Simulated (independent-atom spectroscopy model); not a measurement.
Simulated ion backscattering from a thin film (Rutherford cross sections with L'Ecuyer screening, mean atomic weights, no energy loss or resonances); ideal resolution, and atoms about as light as the ion give no peak. Conditions: 2 MeV ⁴He ions, scattering angle 150°.

Q: Every element of the compound shows at least one peak. Which elements are present, and in what ratio?

| energy (keV) | relative intensity |
| --- | --- |
| 1075 | 100.0 |
| 1145 | 88.8 |
| 1698 | 72.2 |

In this model the signal per atom, relative to the largest, is 0.0865 for the peak at 1075, 0.102 for the peak at 1145, 1.00 for the peak at 1698.

A: Mg₁₆ZrAl₁₂. Assignments: 1075 Mg, 1145 Al, 1698 Zr. Intensity over signal per atom gives Mg 100.0/0.0865 ≈ 1200, Al 88.8/0.102 ≈ 870, Zr 72.2/1.00 ≈ 72, in the ratio 16 : 12 : 1.
